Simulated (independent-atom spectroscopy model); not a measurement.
X-ray reflectivity of Si / GaAs

Simulated: specular X-ray reflectivity by Parratt recursion with Névot-Croce roughness and Henke factors; no beam divergence or background; θ is the grazing angle of incidence, not 2θ. Photon energy 6930.3 eV; layers from the top.

```
layer  density (g/cm³)  thickness (nm)  roughness of its top (nm)
   Si             2.11            16.3                       0.76
 GaAs             5.32       substrate                       0.44
```

(θ (°), log₁₀ R): (0.100, -0.01), (0.150, -0.02), (0.200, -0.03), (0.250, -0.06), (0.300, -0.18), (0.350, -0.25), (0.400, -0.85), (0.450, -1.39), (0.500, -2.24), (0.550, -2.86), (0.600, -2.31), (0.650, -2.21), (0.700, -2.37), (0.750, -2.77), (0.800, -3.62), (0.850, -3.75), (0.900, -3.19), (0.950, -3.05), (1.000, -3.17), (1.050, -3.51), (1.100, -4.21), (1.150, -4.41), (1.200, -3.89), (1.250, -3.72), (1.300, -3.79), (1.350, -4.06), (1.400, -4.59), (1.450, -4.90), (1.500, -4.50), (1.550, -4.31), (1.600, -4.33), (1.650, -4.53), (1.700, -4.92), (1.750, -5.24), (1.800, -5.03), (1.850, -4.85), (1.900, -4.83), (1.950, -4.98), (2.000, -5.26), (2.050, -5.53), (2.100, -5.49), (2.150, -5.35), (2.200, -5.32), (2.250, -5.41), (2.300, -5.62), (2.350, -5.83), (2.400, -5.88), (2.450, -5.81), (2.500, -5.78), (2.550, -5.85), (2.600, -5.99), (2.650, -6.16), (2.700, -6.24), (2.750, -6.24), (2.800, -6.23), (2.850, -6.28), (2.900, -6.39), (2.950, -6.52), (3.000, -6.61), (3.050, -6.64)

The reflectivity stays below one half from 0.4° on. Away from its ends the grid shows 7 minima deeper than 0.02 in log₁₀ R, and log₁₀ R is -6.6 at 3.05°.
